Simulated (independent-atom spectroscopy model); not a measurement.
# Fe₂Pd₃Au₃: microprobe k-ratios

Material: Fe₂Pd₃Au₃, density 13.726 g/cm³ (from a DFT-relaxed cell). k-ratios are calculated against notional pure-element standards by Monte Carlo with 8000 tracks; absorption is included, secondary fluorescence is not, and H to Be give no line.

Beam 20 keV at normal incidence, take-off angle 52.5°.

```csv
line,mass share (%),k-ratio,k / mass fraction,escaping fraction,mean depth (nm)
Fe Kα,10.9,0.119,1.09,0.91,170
Pd Lα,31.2,0.239,0.77,0.61,200
Au Mα,57.9,0.532,0.92,0.70,210
```

Run: 0.85 s of CPU time on 1 thread of Intel(R) Xeon(R) Processor @ 2.60GHz (shared host), peak memory 0.87 GiB. The time includes the standards where they had not yet been cached.
